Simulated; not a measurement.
According to DFT-PBE with PAW potentials, LaGa₂ in the hexagonal phase (P6/mmm; La on 1a, Ga on 2d) relaxes to a = 4.332 Å, c = 4.459 Å. Its formation energy from the elements is -0.70 eV/atom, with no fitted shifts.

Electronic character: metallic (no gap).

The workflow started from a Materials Project entry (that database holds measured and hypothetical structures alike); the Crystallography Open Database files this formula in space group No. 191, but the cells were not matched. Whether it is the stable phase at ambient conditions was not checked. Symmetry was held in the PBE relaxation; whether a distortion lowers the energy is not shown. Axis ratios of metals converge slowly with the k-mesh, so a and c are less sure than the volume. The references are the lowest solids computed at this level, not always the standard phases. Scalar-relativistic: spin–orbit coupling is off unless named, which matters more the heavier the elements.

Potentials: the later of the program's two PAW sets.
